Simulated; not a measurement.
# Ac₂Te (antifluorite structure)

The computed numbers are results of PBEsol, scalar-relativistic (no spin polarisation) in a plane-wave PAW code at 600 eV, 8×8×8 k-mesh, Gaussian smearing of 0.05 eV. The datasets are the program's generated set soft_2.

```xyz
3
Lattice="0.0000 3.8855 3.8855 3.8855 0.0000 3.8855 3.8855 3.8855 0.0000" Properties=species:S:1:pos:R:3 pbc="T T T"
Ac    1.9427    1.9427    1.9427
Ac    5.8282    5.8282    5.8282
Te    0.0000    0.0000    0.0000
```

The cell came from substitution into a structure type; whether the compound takes it is for experiment to say.

Cell and atoms are those of this level's equilibrium.

The cell has space group Fm-3m (read at 0.01 Å). In it the stress is 0.00, 0.00, 0.00, 0.00, 0.00, 0.00 GPa and the largest force component 0.000 eV/Å. Each change below starts from this cell, without further relaxation. Stress is in GPa, positive in compression, in the order xx, yy, zz, yz, xz, xy; energies are counted from the cell above and are free energies with the smearing's entropy, which match forces and stress in a metal.

One atom was moved along a Cartesian axis, and these forces appeared. Which atom, and about how far?
```
atom  Fx (eV/Å)     Fy      Fz
 Ac1      0.000  0.000   0.044
 Ac2      0.000  0.000   0.044
 Te3      0.000  0.000  -0.087
```

Atom 3 (Te) is moved by 0.02 Å along z; the energy changes by 0.9 meV per cell.

A single strain component, atoms carried along, gave the stress 0.01, 0.04, 0.01, 0.00, -0.13, 0.00. Which component, and about how large?

An engineering strain of 2 % in xz; the energy changes by 1.0 meV per cell.

No spin–orbit coupling, a notable omission for heavy elements.

Cost: 3 timed runs behind this (PBEsol single point; inputs of 3 atoms) took 12 to 20 s of wall time each, on 4 threads of Arm Neoverse V1. Launch command: `dft run input.yaml --threads 4 --pin off --max-ram 4096MiB --backend cpu --events-out ev --progress --plain --runs-dir out`. The hosts were shared, and the program was a development build.
